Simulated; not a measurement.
Molecular dynamics on a 1×1×1 supercell (4 atoms) of RbScS₂ (R-3m), relaxed with r2SCAN. Forces come from r2SCAN: a Nosé-Hoover thermostat at fixed volume, 300 K, steps of 1 fs. Spin polarisation is off, nuclei are classical, and the run is far too short for thermal averages.

```yaml
crystal:
  lattice:
    - [1.9254751242, 1.1116735813, 7.5841335498]
    - [-1.9254751242, 1.1116735813, 7.5841335498]
    - [0.0, -2.2233471626, 7.5841335498]
  atoms:
    - { symbol: Rb, position: [0.0, 0.0, 0.0] }
    - { symbol: Sc, position: [0.5, 0.5, 0.5] }
    - { symbol: S, position: [0.2277767431, 0.2277767431, 0.2277767431] }
    - { symbol: S, position: [0.7722232569, 0.7722232569, 0.7722232569] }
kpoints:
  mp_grid: { grid: [4, 4, 4] }
hamiltonian:
  xc: r2scan
scf:
  occupations: { method: fermi_dirac, width: 0.026 }
md:
  ensemble: nvt_nose_hoover
  temperature: 300
  timestep: 1.0
  n_steps: 40
  initial_velocities: maxwell_boltzmann
  seed: 1666
```

Command: `dft run input.yaml --threads 4 --pin off --max-ram 3686MiB --backend cpu --events-out ev --progress --plain --runs-dir out`.

Q: What wall time did it need on 4 threads of Arm Neoverse N1, on a shared host, load about 0.9 per core, and what peak of host memory did it reach?

A: About 2.9 min, with a peak of 0.66 GiB.

```
step  t (fs)  T (K)  free energy F from step 0 (meV/atom)  kinetic energy (meV/atom)  largest force (eV/Å)
   0       0    300                                   0.0                       29.1                  0.00
   1       1    299                                   0.1                       29.0                  0.04
   2       2    298                                   0.2                       28.9                  0.08
   3       3    295                                   0.5                       28.6                  0.12
   4       4    292                                   0.8                       28.3                  0.16
   5       5    287                                   1.3                       27.8                  0.20
   6       6    281                                   1.8                       27.3                  0.23
   7       7    275                                   2.4                       26.7                  0.27
   8       8    268                                   3.1                       26.0                  0.31
   9       9    260                                   3.9                       25.2                  0.34
  10      10    251                                   4.7                       24.4                  0.38
  11      11    242                                   5.6                       23.5                  0.41
  12      12    233                                   6.6                       22.5                  0.44
  13      13    222                                   7.5                       21.6                  0.48
  14      14    212                                   8.6                       20.6                  0.51
  15      15    201                                   9.6                       19.5                  0.54
  16      16    191                                  10.6                       18.5                  0.56
  17      17    180                                  11.7                       17.4                  0.59
  18      18    169                                  12.7                       16.4                  0.62
  19      19    159                                  13.8                       15.4                  0.64
  20      20    148                                  14.8                       14.4                  0.66
  21      21    138                                  15.8                       13.4                  0.68
  22      22    128                                  16.8                       12.4                  0.70
  23      23    119                                  17.7                       11.5                  0.72
  24      24    110                                  18.5                       10.7                  0.74
  25      25    102                                  19.3                        9.9                  0.75
  26      26     94                                  20.1                        9.1                  0.77
  27      27     87                                  20.8                        8.5                  0.78
  28      28     81                                  21.4                        7.9                  0.79
  29      29     76                                  22.0                        7.3                  0.80
  30      30     71                                  22.4                        6.9                  0.80
  31      31     67                                  22.8                        6.5                  0.81
  32      32     64                                  23.1                        6.2                  0.81
  33      33     61                                  23.4                        6.0                  0.82
  34      34     60                                  23.6                        5.8                  0.82
  35      35     59                                  23.7                        5.7                  0.82
  36      36     59                                  23.7                        5.7                  0.81
  37      37     60                                  23.6                        5.8                  0.81
  38      38     61                                  23.5                        5.9                  0.80
  39      39     63                                  23.4                        6.1                  0.80
  40      40     66                                  23.1                        6.4                  0.79
```

The temperature starts at 300 K, is lowest at step 36 (59 K, 36 fs) and ends at 66 K. The thermostat hasn't had time to restore it. The atoms start on their lattice sites with kinetic energy alone, so much of it first passes into potential energy. 

Positions (Å) and forces (eV/Å) at step 40:
```
Rb   0.016  -0.032  -0.063     0.021   0.141   0.478
Sc  -0.063  -0.001  11.421     0.205   0.152  -0.272
S    0.039   0.109   5.286    -0.169  -0.469  -0.609
S    0.006  -0.021  17.571    -0.056   0.177   0.404
```
